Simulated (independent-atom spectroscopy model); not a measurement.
Angle-resolved photoemission from 0.43 nm LiF on GaN

Simulated: angle-resolved photoelectron peak ratio of a uniform film on a substrate, with effective attenuation lengths from TPP-2M inelastic mean free paths (nominal band gaps) corrected for elastic scattering by the single-scattering albedo, Dirac-Hartree-Slater cross sections, magic-angle geometry in the dipole approximation. Angles are from the surface normal. Film LiF (2.51 g/cm³) on GaN (6.15 g/cm³), photon energy 1486.7 eV, peaks F 1s (film) and Ga 2p3/2 (substrate).

Attenuation lengths: 2.99 nm for the film peak in the film, 1.59 nm for the substrate peak in the film and 0.707 nm in the substrate.

The ratio is R = R∞·[1 − exp(−d/(L_f cos θ))]/exp(−d/(L_s cos θ)), with L_f and L_s the first two lengths and R∞ = 1.159 the ratio of the bulk signals, which holds the third.

```csv
emission angle (°),film/substrate ratio
0,0.203
10,0.207
20,0.219
30,0.242
40,0.282
45,0.312
50,0.353
55,0.411
```
